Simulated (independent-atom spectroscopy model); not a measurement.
## Simulated characterisation of TbAl₂Si₂

Density 4.468 g/cm³ (from a cell in the Crystallography Open Database); formula mass 269 g/mol; mass fractions Tb 59.1 %, Al 20.0 %, Si 20.9 %.

**X-ray fluorescence.** Simulated primary fluorescence of a thick homogeneous sample (Sherman equation, xraylib cascade cross sections); no secondary enhancement or detector response. Only a fixed set of main lines is modelled (Kα, Kβ; from Sc Lℓ, Lη, Lα, Lβ1-4,6,15, Lγ1-3; from Gd Mα and Mβ, which are rough), and Siegbahn partners within 80 eV are merged at their weighted mean. Lines under 1 keV or 0.3 % are left out.

Conditions: 12 keV photons, incidence 45°, take-off 45° from the surface.

```tsv
energy (keV)	assignment	relative intensity	depth (μm)
1.239	Tb Mα1,2	1.2	1.2
5.546	Tb Lℓ	3.4	4.5
6.269	Tb Lα1,2	100.0	5.5
6.284	Tb Lη	1.6	5.6
6.940	Tb Lβ4	11.3	6.5
6.977	Tb Lβ1	69.8	6.5
7.097	Tb Lβ3	16.4	6.7
7.116	Tb Lβ6	1.2	6.7
7.367	Tb Lβ2,15	21.4	7.0
8.105	Tb Lγ1	9.5	5.1
8.413	Tb Lγ2,3	4.6	4.5
```

The depth is the 1/e sampling depth of each line in this geometry.

**Photoelectron survey.** Simulated without chemical shifts from Dirac-Slater cross sections, dipole angular factors and TPP-2M paths; analyser transmission is flat. The TPP-2M gap parameter is set to 0, which shortens the paths if the solid is an insulator. Listed are full shells bound by more than 14 eV, with kinetic energy above 150 eV and area above 1 % of the strongest (a doublet is listed only if both partners pass the cuts on binding and kinetic energy, and then whole if its stronger partner passes 1 %); Auger lines and the 2s levels of N, O and F are left out, and shallow levels are bands in real solids.

Conditions: photon energy 1486.7 eV, 54.7° between source and analyser.

```csv
binding energy (eV),assignment,relative intensity
22.6,Tb 5p3/2,3.9
28.7,Tb 5p1/2,1.9
45.6,Tb 5s,2.0
72.6,Al 2p,7.5
99.2,Si 2p3/2,7.5
99.8,Si 2p1/2,3.8
117.8,Al 2s,10.4
149.7,Si 2s,12.9
150.5,Tb 4d,73.2
284.1,Tb 4p3/2,25.0
322.4,Tb 4p1/2,11.3
396.0,Tb 4s,9.0
1241.1,Tb 3d5/2,100.0
1276.9,Tb 3d3/2,63.2
```

**X-ray optical constants.** Computed refractive index n = 1 − δ + iβ (Henke tables, independent atoms, no near-edge structure). The attenuation length counts photoabsorption alone, and no critical angle is given where β exceeds 0.3 δ.

| hν (eV) | δ | β | attenuation length (μm) | critical angle (°) |
| --- | --- | --- | --- | --- |
| 91.84 | 9.539e-03 | 1.767e-02 | 0.0608 | – |
| 277 | 6.534e-03 | 3.661e-03 | 0.0973 | – |
| 2293.2 | 1.445e-04 | 4.285e-05 | 1.00 | 0.974 |
| 3540 | 6.410e-05 | 9.330e-06 | 2.99 | 0.649 |
| 3590 | 6.234e-05 | 8.875e-06 | 3.10 | 0.640 |
| 3730 | 5.778e-05 | 7.743e-06 | 3.42 | 0.616 |
| 6403.8 | 1.913e-05 | 1.104e-06 | 14.0 | 0.354 |
| 8047.8 | 1.179e-05 | 1.100e-06 | 11.1 | 0.278 |
| 12100 | 5.591e-06 | 3.861e-07 | 21.1 | 0.192 |
| 22162.9 | 1.669e-06 | 4.089e-08 | 109 | 0.105 |

The total electron density is 1.19 per Å³.
